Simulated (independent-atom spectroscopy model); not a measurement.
**X-ray reflectivity of V / SrTiO₃**

Simulated: specular X-ray reflectivity by Parratt recursion with Névot-Croce roughness and Henke factors; no beam divergence or background; θ is the grazing angle of incidence, not 2θ. Photon energy 17479.3 eV; layers from the top.

| layer | density (g/cm³) | thickness (nm) | roughness of its top (nm) |
| --- | --- | --- | --- |
| V | 5.39 | 10.6 | 0.17 |
| SrTiO₃ | 5.12 | substrate | 0.74 |

| θ (°) | log₁₀ R |
| --- | --- |
| 0.09 | -0.02 |
| 0.13 | -0.04 |
| 0.17 | -0.84 |
| 0.21 | -1.57 |
| 0.25 | -1.99 |
| 0.29 | -2.22 |
| 0.33 | -2.47 |
| 0.37 | -2.75 |
| 0.41 | -2.97 |
| 0.45 | -3.10 |
| 0.49 | -3.23 |
| 0.53 | -3.40 |
| 0.57 | -3.57 |
| 0.61 | -3.69 |
| 0.65 | -3.78 |
| 0.69 | -3.89 |
| 0.73 | -4.02 |
| 0.77 | -4.13 |
| 0.81 | -4.22 |
| 0.85 | -4.30 |
| 0.89 | -4.39 |
| 0.93 | -4.49 |
| 0.97 | -4.57 |
| 1.01 | -4.65 |
| 1.05 | -4.72 |
| 1.09 | -4.80 |
| 1.13 | -4.88 |
| 1.17 | -4.95 |
| 1.21 | -5.02 |
| 1.25 | -5.08 |
| 1.29 | -5.15 |
| 1.33 | -5.22 |
| 1.37 | -5.28 |
| 1.41 | -5.35 |
| 1.45 | -5.41 |
| 1.49 | -5.47 |
| 1.53 | -5.53 |
| 1.57 | -5.59 |
| 1.61 | -5.65 |
| 1.65 | -5.71 |
| 1.69 | -5.77 |
| 1.73 | -5.82 |
| 1.77 | -5.88 |
| 1.81 | -5.94 |
| 1.85 | -5.99 |
| 1.89 | -6.05 |
| 1.93 | -6.10 |
| 1.97 | -6.16 |
| 2.01 | -6.21 |
| 2.05 | -6.27 |
| 2.09 | -6.32 |
| 2.13 | -6.37 |
| 2.17 | -6.43 |
| 2.21 | -6.48 |
| 2.25 | -6.53 |
| 2.29 | -6.58 |
| 2.33 | -6.64 |
| 2.37 | -6.69 |
| 2.41 | -6.74 |
| 2.45 | -6.79 |

The reflectivity stays below one half from 0.17° on. Away from its ends the grid shows no minima deeper than 0.02 in log₁₀ R, and log₁₀ R is -6.8 at 2.45°.
